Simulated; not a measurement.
Data:

ScCuO$_{2}$:
```cif
data_Cu3O6Sc3
_chemical_formula_sum 'Sc3 Cu3 O6'
_space_group_name_H-M_alt 'R-3m :H'
_space_group_IT_number 166
_space_group_name_Hall '-R 3 2"'
_cell_length_a 3.22268
_cell_length_b 3.22268
_cell_length_c 17.05489
_cell_angle_alpha 90.000
_cell_angle_beta 90.000
_cell_angle_gamma 120.000
loop_
_atom_site_label
_atom_site_type_symbol
_atom_site_symmetry_multiplicity
_atom_site_Wyckoff_symbol
_atom_site_fract_x
_atom_site_fract_y
_atom_site_fract_z
_atom_site_occupancy
Sc1 Sc 3 b 0.00000 0.00000 0.50000 1
Cu1 Cu 3 a 0.00000 0.00000 0.00000 1
O1 O 6 c 0.00000 0.00000 0.10741 1
```
(The calculation used a cell of 4 atoms; values per cell refer to that cell.)

This is the HSE06-relaxed structure.

Task: All from plane-wave PAW HSE06, unless another level is named. Predict the Bader charges.

Result: Sc +2.15, Cu +0.58, O -1.36 e.

The workflow started from a Materials Project entry (that database holds measured and hypothetical structures alike); the Crystallography Open Database files this formula in space group No. 166, but the cells were not matched. Whether it is the stable phase at ambient conditions was not checked. The cell was relaxed with HSE06 under the symmetry of its start; its stability against distortions is not shown here. No spin polarisation was allowed.

Potentials: the later of the program's two PAW sets.
